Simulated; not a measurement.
# How the vibrations of TiPd change with volume

These are results of an electronic-structure code, DFT PBEsol, scalar-relativistic, plane waves, PAW, not measurements. Cutoff 420 eV, 14×14×14 k-points (Γ-centred), Fermi-Dirac smearing of 0.15 eV. No spin polarisation. Phonons by linear response, acoustic sum rule imposed.

Equilibrium structure at this level:
```
Ti Pd
1.0
     3.13537    0.00000    0.00000
     0.00000    3.13537    0.00000
     0.00000    0.00000    3.13537
Ti Pd
1 1
Cartesian
  1.5677 1.5677 1.5677
  0.0000 0.0000 0.0000
```

In a metal, frequencies depend on the k mesh and the smearing, soft modes most.


(1) Give the optical frequencies at Γ (cm⁻¹) at the three volumes and the mode Grüneisen parameters.

(2) What pressures hold the two strained cells, and what bulk modulus follows?

Results:

(1)
```csv
0.98 V,V,1.02 V,γ,degeneracy
180,170,160,2.99,3
```

(2) 3.54 GPa at 0.98 V and -3.18 GPa at 1.02 V, so B = −dP/d ln V ≈ 168 GPa.

Cost: 6 of the runs behind this took 2.9 to 48 s of wall time each (median 28 s), on one thread of Arm Neoverse V2. The hosts were shared with other jobs. The program was a development build.
